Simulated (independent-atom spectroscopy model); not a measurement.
**Co₃W: photoelectron survey**

Material: Co₃W, density 12.808 g/cm³ (from a cell in the Crystallography Open Database). Simulated survey. Each area is atoms × Dirac-Hartree-Slater cross section × dipole angular factor (unpolarised light) × TPP-2M mean free path, with flat transmission and tabulated elemental binding energies, so there are no chemical shifts. The TPP-2M gap parameter is set to 0, which shortens the paths if the solid is an insulator. Listed are full shells bound by more than 14 eV, with kinetic energy above 150 eV and area above 1 % of the strongest (a doublet is listed only if both partners pass the cuts on binding and kinetic energy, and then whole if its stronger partner passes 1 %); Auger lines and the 2s levels of N, O and F are left out, and shallow levels are bands in real solids.

Conditions: photon energy 1486.7 eV, 54.7° between source and analyser.

```tsv
binding energy (eV)	assignment	relative intensity
31.4	W 4f7/2	25.0
33.6	W 4f5/2	19.7
36.8	W 5p3/2	3.7
45.3	W 5p1/2	1.7
58.9	Co 3p3/2	17.2
59.9	Co 3p1/2	8.9
75.6	W 5s	1.7
101.0	Co 3s	10.9
243.5	W 4d5/2	39.5
255.9	W 4d3/2	27.1
423.6	W 4p3/2	19.0
490.4	W 4p1/2	7.3
594.1	W 4s	5.9
778.1	Co 2p3/2	100.0
793.2	Co 2p1/2	51.0
925.1	Co 2s	34.2
```

Problem. How do the shares of the listed intensity compare with the atomic fractions?

Solution. Co: 59.6 % of the intensity, 75.0 % of the atoms; W: 40.4 % of the intensity, 25.0 % of the atoms. Subshell cross sections and mean free paths differ from peak to peak.
